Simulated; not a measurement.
Given:

Ru:
Space group Im-3m (No. 229); a = 3.0184 Å, b = 3.0184 Å, c = 3.0184 Å, α = 90.00°, β = 90.00°, γ = 90.00°

| atom | site | symmetry | x | y | z |
|---|---|---|---|---|---|
| Ru | 2a | m-3m | 0.0000 | 0.0000 | 0.0000 |
(The calculation used a cell of 1 atom; values per cell refer to that cell.)

This is the PBEsol-relaxed structure.

All from PBEsol in a plane-wave PAW code, unless another level is named. Predict the density of states at the Fermi level.

1.9 states/eV per atom (mean over ±0.08 eV).

What about the gap with spin–orbit coupling?

none (metallic).

The start of the workflow was typed in or built on a structure type; neither database checked (COD, Materials Project) lists it. It is not the phase usual at ambient conditions (space group No. 194). The cell was relaxed with PBEsol under the symmetry of its start. At this level the phase is mechanically unstable. No spin polarisation was allowed. Scalar-relativistic: spin–orbit coupling is off unless named, which matters more the heavier the elements.

Potentials: the earlier of the program's two PAW sets. The files were generated under PBE; for other functionals the program regenerates the frozen cores, and for LDA and PBEsol the local potential too.
